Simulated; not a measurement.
## Is this Sn2GeSe2 stable against decomposition?

Level of theory: DFT PBE, scalar-relativistic, plane waves, PAW. Settings: cutoff 420 eV, Γ-centred meshes spaced at most about 0.3 Å⁻¹, and about 0.25 Å⁻¹ or finer for metals (2π included), Gaussian smearing. No spin polarisation.

Energies over the elements count from the elements' standard structures at the same level, with no fitted energy shifts. The references include grey tin.

Temperature and zero-point effects are left out. Weakly bound directions are ill-defined at this level, which has no dispersion term (SnSe Pnma). The reference form of Se is held partly by dispersion forces, which this level lacks.

The competitors are the elements and 8 reference phases of this chemical system (from databases or known types: Ge4Se9, GeSe, GeSe2, Sn3Ge, SnGe, SnGe2, SnSe, SnSe2), relaxed at the same level; other known phases may be missing.

The candidate was reached from: YbZn2Sb2 type (P-3m1).

```
Sn Ge Se
1.0
     3.90841    0.00000    0.00000
    -1.95420    3.38478    0.00000
     0.00000    0.00000    9.67722
Sn Ge Se
2 1 2
Direct
  0.66667 0.33333 0.37391
  0.33333 0.66667 0.62609
  0.00000 0.00000 0.00000
  0.66667 0.33333 0.82637
  0.33333 0.66667 0.17363
```

The lowest competing mixture at this composition:

```csv
phase,space group,source,share of atoms,ΔE_f (eV/atom)
Ge,-,element,0.2000,-0.0032
SnSe,Pnma (No. 62),Materials Project,0.8000,-0.438
```

The lowest database cell of Ge (-0.0032) lies slightly below the reference, hence the non-zero entry.

Task: What are the hull's energy here, the candidate's formation energy and its margin?

Result: The hull lies at -0.351 eV/atom, the weighted sum of the last column. The candidate has -0.131 eV/atom, which is 0.22 eV/atom above it. The candidate matches no cell in the subsets of the Crystallography Open Database and the Materials Project at hand. The margin is far too high for a likely synthesis.
